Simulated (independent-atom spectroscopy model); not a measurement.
# Microprobe k-ratios of Ba₂Pb

Material: Ba₂Pb, density 5.817 g/cm³ (from a DFT-relaxed cell). Simulated microprobe data: single-scattering Monte Carlo (8000 tracks, Dirac elastic cross sections, Joy-Luo stopping), k-ratios against notional pure-element standards, absorption on the way out, no fluorescence or Coster-Kronig feeding. H to Be give no line.

Input settings:

```yaml
task: "epma"
elements: ["Ba", "Pb"]
counts: [2, 1]
density: 5.817   # g/cm^3
beam_energy: 15.0   # keV
take_off_angle: 40   # deg
```

Beam 15 keV at normal incidence, take-off angle 40°.

```
 line  mass share (%)  k-ratio  k / mass fraction  escaping fraction  mean depth (nm)
Ba Lα            57.0    0.551               0.97               0.87              270
Pb Mα            43.0    0.377               0.88               0.72              310
```

Run: 0.72 s of CPU time on 1 thread of Intel(R) Xeon(R) Processor @ 2.60GHz (shared host), peak memory 0.87 GiB. The time includes the standards where they had not yet been cached.
